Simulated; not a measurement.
InP (zinc blende, F-43m) at seven volumes, r²SCAN (plane waves, PAW), scaled uniformly. One row is withheld.

```json
[
 {"V (Å³/atom)": "23.441", "P (GPa)": "7.98", "gap on the k-mesh (eV)": "1.57"},
 {"V (Å³/atom)": "24.213", "P (GPa)": "4.87", "gap on the k-mesh (eV)": "1.39"},
 {"V (Å³/atom)": "24.986", "P (GPa)": "2.24", "gap on the k-mesh (eV)": "1.21"},
 {"V (Å³/atom)": "25.759", "P (GPa)": "0.01", "gap on the k-mesh (eV)": "1.03"},
 {"V (Å³/atom)": "26.532", "P (GPa)": "?", "gap on the k-mesh (eV)": "?"},
 {"V (Å³/atom)": "27.305", "P (GPa)": "-3.48", "gap on the k-mesh (eV)": "0.69"},
 {"V (Å³/atom)": "28.077", "P (GPa)": "-4.83", "gap on the k-mesh (eV)": "0.53"}
]
```

**Question.** Fit the shown pressures and predict the withheld one.

**Answer.** P = (3/2)B₀(x^(7/2) − x^(5/2))[1 + (3/4)(B′ − 4)(x − 1)] with x = (V₀/V)^(2/3). Least squares on the six rows gives V₀ = 25.763 Å³/atom, B₀ = 68.2 GPa, B′ = 4.52. At V = 26.532, x = 0.9806 and P = -1.88 GPa. The run itself gave -1.88 GPa.

**Question.** Do the same for the gap.

**Answer.** A parabola in y = ln(V/V₀) gives E_g = 1.03 + (-5.8)y + (-1)y² eV; at y = 0.0294 that is 0.86 eV. The run gave 0.86 eV.

The r²SCAN relaxation kept the symmetry of its start. Scalar-relativistic: spin–orbit coupling is off unless named, which matters more the heavier the elements.

Potentials: the later of the program's two PAW sets.
